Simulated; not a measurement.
In DFT-PBEsol with PAW potentials, V2CdO6 in the monoclinic phase (C2/m; Pearson symbol mS18) relaxes to a = 10.077 Å, b = 3.572 Å, c = 7.105 Å, β = 101.6°. Cd has 6 nearest neighbours from 2.22 Å (octahedral). Its formation energy from the elements is -2.09 eV/atom, with no fitted shifts.

The Kohn–Sham gap is 2.54 eV (direct). The screened hybrid HSE06 puts the gap at 4.10 eV. Gap from PBEsol with spin–orbit coupling: 2.53 eV. The electron mass is 1.8, 4.8, 13 mₑ (principal values). The hole mass is 1.3, 3.1, 8.4 mₑ (principal values).

Born charges are V +4.45, Cd +2.89, O -2.45 to -1.51 e. Bader charges are V +2.19, Cd +1.38, O -1.08 to -0.85 e.

The first step of the workflow began from a Materials Project structure, measured or hypothetical; the Crystallography Open Database files this formula in space group No. 12, but the cells were not matched. Whether it is the stable phase at ambient conditions was not checked. The PBEsol relaxation kept the symmetry of its start; whether a distortion lowers the energy is not shown. No spin polarisation was allowed. No Hubbard U is applied. The references are the lowest solids computed at this level, not always the standard phases (solids in place of the gases). Spin–orbit coupling is left out wherever it is not named.

Potentials: the later of the program's two PAW sets.
